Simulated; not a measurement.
Ce (fcc (Cu type), Fm-3m), a = b = c = 4.731 Å, α = β = γ = 90.00°; the cell used has 1 atom.

Relaxed with the unnamed program at the PBE level (PAW). Indices refer to the conventional cell of Fm-3m, a = 4.7313 Å, b = 4.7313 Å, c = 4.7313 Å, α = 90.00°, β = 90.00°, γ = 90.00°.

Task: Simulate the powder diffraction pattern (Cu Kα, λ = 1.54184 Å; lines above 1 %) up to 2θ = 90°.

Result: Simulated powder pattern, Cu Kα, λ = 1.54184 Å (kinematic, ideal powder, no thermal factors, no anomalous dispersion; the 30 strongest lines at most, above 1 %, up to 2θ = 90°):

```json
[
 {"2θ (°)": "32.79", "d (Å)": "2.732", "I/Imax (%)": "100", "hkl": "(111)"},
 {"2θ (°)": "38.04", "d (Å)": "2.366", "I/Imax (%)": "50", "hkl": "(200)"},
 {"2θ (°)": "54.89", "d (Å)": "1.673", "I/Imax (%)": "34", "hkl": "(220)"},
 {"2θ (°)": "65.42", "d (Å)": "1.427", "I/Imax (%)": "40", "hkl": "(311)"},
 {"2θ (°)": "68.73", "d (Å)": "1.366", "I/Imax (%)": "12", "hkl": "(222)"},
 {"2θ (°)": "81.35", "d (Å)": "1.183", "I/Imax (%)": "5.5", "hkl": "(400)"}
]
```

The cell was relaxed with PBE under the symmetry of its start. The workflow began spin-polarised and lost its moments. The volume lies over 15 % below that of the usual cell of this phase: another minimum, or an error of the functional. The 4f shell is in the valence. No Hubbard U is applied. Scalar-relativistic: spin–orbit coupling is off unless named, which matters more the heavier the elements.

Potentials: the earlier of the program's two PAW sets.
